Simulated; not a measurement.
Crystals of one structure type (CsCl type) and one family of elements, relaxed and computed with PBEsol in a plane-wave PAW code.

```tsv
crystal	gap (eV)	electron conductivity mass (mₑ)
CsI	3.85	?
CsBr	4.45	0.29
RbCl	4.94	0.36
KF	6.65	0.49
```

Fit a straight line to ln m* against ln E_g and predict the withheld value.

Least squares on the 3 shown rows: ln m* = 1.25 × ln E_g + (-3.068), with a scatter of 4 %. For CsI this gives 0.25. The run itself gave 0.27, further off than the scatter of the fitted rows. With two parameters fitted to three points and CsI's gap below their range, a miss of this size is to be expected and doesn't show that CsI departs from the trend.

Not the usual ambient phase: RbCl, CsCl type; KF, CsCl type. All cells were relaxed under the symmetry of their starts (and spin orders); stability against distortions was not tested throughout. Scalar-relativistic: spin–orbit coupling is off unless named, which matters more the heavier the elements.

Potentials: the later of the program's two PAW sets.
